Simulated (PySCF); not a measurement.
**HBrCd (SMILES [Br][CdH]): properties at several levels of theory**

```tsv
quantity	value	level	conditions
dipole moment	2.24 D	B3LYP/def2-TZVPD, PySCF	[1]
dipole moment	2.27 D	r2SCAN/def2-TZVPD, PySCF	[1]
highest occupied level	-7.83 eV	B3LYP/def2-TZVPD, PySCF	[1]
highest occupied level	-7.15 eV	r2SCAN/def2-TZVPD, PySCF	[1]
mean static polarisability	56.2 bohr³	B3LYP/def2-TZVPD, PySCF	[1]
mean static polarisability	55.9 bohr³	r2SCAN/def2-TZVPD, PySCF	[1]
orbital gap	6.42 eV	B3LYP/def2-TZVPD, PySCF	[1]
orbital gap	5.52 eV	r2SCAN/def2-TZVPD, PySCF	[1]
```

[1] gas phase, geometry B3LYP-D3(BJ)/def2-TZVP.

Read each number with its level of theory.
